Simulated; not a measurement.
Relaxed TaS₂ (CdI2 type):

```
TaS2
1.0
    3.32882     0.00000     0.00000
   -1.66441     2.88285     0.00000
    0.00000     0.00000     5.78549
Ta S
1 2
Direct
  0.00000   0.00000   0.00000
  0.33333   0.66667   0.26700
  0.66667   0.33333   0.73300
```

In each cell atom 3 (S, nearest neighbour Ta at 2.466 Å; its periodic images, 3.3 Å or more away, move with it) moves by s·(0.707, 0.707, 0.000) (along Cartesian [110]), the rest being held.

All values below come from PBE-D3(BJ) (plane waves to 420 eV, PAW, scalar-relativistic). k mesh 13×13×7 (Γ-centred), Fermi-Dirac smearing 0.05 eV. The energy includes the smearing's −TS. Left out: 2 of 11 points, with atoms too close for the PAW data. With partly filled bands, energies and forces of such displacements shift with the k mesh and the smearing. Spin-orbit coupling is left out, though Ta is heavy. TaS2 is run without spin polarisation. TaS2 was relaxed with its symmetry unable to fall. The zero of ΔE is the undisplaced structure.

The scan covers s from -0.444 to 0.740 Å in 9 points.

Problem. Is this a single well or a double well?

Solution. A single well with its minimum at or next to zero displacement.

Problem. Is the energy the same for displacements of ±0.444 Å, and if not, which side lies higher?

Solution. Not even: the negative side lies higher at ±0.444 Å. With its periodic images moving along, the atom's site symmetry in this cell is 3m..

Problem. What force acts on the atom along the line at s = -0.444 Å?

Solution. 3.76 eV/Å.

Problem. What is the energy change at s = 0.740 Å?

Solution. 1232 meV/cell.

Problem. What is the force constant k = d²E/ds² of this move at s = 0?

Solution. 6.47 eV/Å².

(A displaced cell: forces are minus the slopes of the energy, force constants its curvatures, and phonons follow from these.)
